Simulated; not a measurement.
## How far is this TePb₂Se from the hull?

Level of theory: DFT PBE, scalar-relativistic, plane waves, PAW. Settings: cutoff 420 eV, Γ-centred meshes spaced at most about 0.3 Å⁻¹ (2π included), Gaussian smearing. No spin polarisation.

Energies over the elements count from the elements' standard structures at the same level, with no fitted energy shifts.

All energies are static (0 K, no zero-point motion). Spin–orbit coupling, which can matter for Pb and Te, is left out. The reference forms of Se and Te are held partly by dispersion forces, which this level lacks.

The competitors are the elements and 6 reference phases of this chemical system (from databases or known types: PbSe, Te3Se, TePb, TePb2Se, TeSe, TeSe2), relaxed at the same level; other known phases may be missing.

The candidate was reached from: Te/Se ordered on a cell of TePb, changed on relaxing.

```cif
data_structure
_symmetry_space_group_name_H-M 'P-6m2'
_symmetry_Int_Tables_number 187
_cell_length_a 4.4347
_cell_length_b 4.4347
_cell_length_c 7.7859
_cell_angle_alpha 90.000
_cell_angle_beta 90.000
_cell_angle_gamma 120.000
_cell_volume 132.61
loop_
_atom_site_label
_atom_site_type_symbol
_atom_site_symmetry_multiplicity
_atom_site_Wyckoff_symbol
_atom_site_fract_x
_atom_site_fract_y
_atom_site_fract_z
_atom_site_occupancy
Te1 Te 1 a 0.00000 0.00000 0.00000 1
Pb1 Pb 2 h 0.33333 0.66667 0.73668 1
Se1 Se 1 f 0.66667 0.33333 0.50000 1
```

Question: Into what would it decompose?

Answer: Its formation energy is -0.437 eV/atom. The lowest competing mixture at this composition is this:

| phase | space group | source | share of atoms | ΔE_f (eV/atom) |
| --- | --- | --- | --- | --- |
| PbSe | Fm-3m (No. 225) | Materials Project | 0.5000 | -0.565 |
| TePb | Fm-3m (No. 225) | textbook type | 0.5000 | -0.408 |

The mixture lies at -0.486 eV/atom, and the candidate lies 49 meV/atom above it (50 meV/atom from unrounded values). The candidate matches no cell in the subsets of the Crystallography Open Database and the Materials Project at hand. Checks: imaginary modes on a 2×2×1 q mesh (to 32i cm⁻¹). So it is a saddle point, neither stable nor metastable.
